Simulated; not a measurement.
ScCuO2:
```yaml
crystal:
  lattice:
    - [1.58368, 0.91434, 5.58561]
    - [-1.58368, 0.91434, 5.58561]
    - [0.00000, -1.82868, 5.58561]
  atoms:
    - { symbol: Sc, position: [0.50000, 0.50000, 0.50000] }
    - { symbol: Cu, position: [0.00000, 0.00000, 0.00000] }
    - { symbol: O, position: [0.89328, 0.89328, 0.89328] }
    - { symbol: O, position: [0.10672, 0.10672, 0.10672] }
```

Relaxed with LDA.

Task: Give the optical modes at the zone centre with their infrared and Raman activity from DFPT, plane-wave PAW LDA.

Result: Transverse frequencies, without the LO–TO term; a row sums one degenerate level.

| ω (cm⁻¹) | degeneracy | IR ((D/Å)²/amu) | Raman (Å⁴/amu) | activity | symmetry |
|---|---|---|---|---|---|
| 137 | 2 | 0.37 | 0 | IR | Eu |
| 343 | 1 | 4.49 | 0 | IR | A2u |
| 368 | 2 | 51.63 | 0 | IR | Eu |
| 401 | 2 | 0.00 | 65 | Raman | Eg |
| 662 | 1 | 16.85 | 0 | IR | A2u |
| 719 | 1 | 0.00 | 140 | Raman | A1g |

Task: How high does the top mode go among those that the LO–TO term moves?

Result: 560 cm⁻¹ for q along x, 560 cm⁻¹ for q along y, 762 cm⁻¹ for q along z.

Space group R-3m. The workflow started from a Materials Project entry (that database holds measured and hypothetical structures alike); the Crystallography Open Database files this formula in space group No. 166, but the cells were not matched. Whether it is the stable phase at ambient conditions was not checked. Symmetry was held in the LDA relaxation; of distortions, only those at the zone centre were tested. The run is not spin-polarised. No Hubbard U is applied.

Potentials: the later of the program's two PAW sets.
